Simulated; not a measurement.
TiPbO$_{3}$:
```
TiPbO3
1.0
    3.96647     0.00000     0.00000
    0.00000     3.96647     0.00000
    0.00000     0.00000     3.96647
Pb Ti O
1 1 3
Direct
  0.00000   0.00000   0.00000
  0.50000   0.50000   0.50000
  0.00000   0.50000   0.50000
  0.50000   0.00000   0.50000
  0.50000   0.50000   0.00000
```

Relaxed with PBE. Special points in fractions of this cell's reciprocal vectors: Γ (0.000, 0.000, 0.000); X (0.000, 0.500, 0.000); M (0.500, 0.500, 0.000); R (0.500, 0.500, 0.500).

Q: List the band energies nearest the valence-band maximum at these points for DFT-PBE with spin–orbit coupling with PAW potentials.

A: In eV from the valence-band maximum; about four levels below and three above (degenerate sets whole), none deeper than 8.9 eV; points with the same levels are listed once.

```
k                    below                          above
-  -----------------------  -----------------------------
Γ  -0.94 -0.94 -0.94 -0.94            1.62 1.62 1.62 1.62
X    -0.93 -0.93 0.00 0.00            1.64 1.64 2.38 2.38
M  -1.50 -1.50 -0.32 -0.32            3.25 3.25 3.27 3.27
R  -0.35 -0.35 -0.35 -0.35  3.35 3.35 3.61 3.61 3.61 3.61
```

Space group Pm-3m (cubic perovskite). This is a known high-temperature phase of the composition, computed here at zero pressure and temperature. Symmetry was held in the PBE relaxation. At this level the phase is dynamically unstable (imaginary phonons). The run is not spin-polarised.

Potentials: the later of the program's two PAW sets.
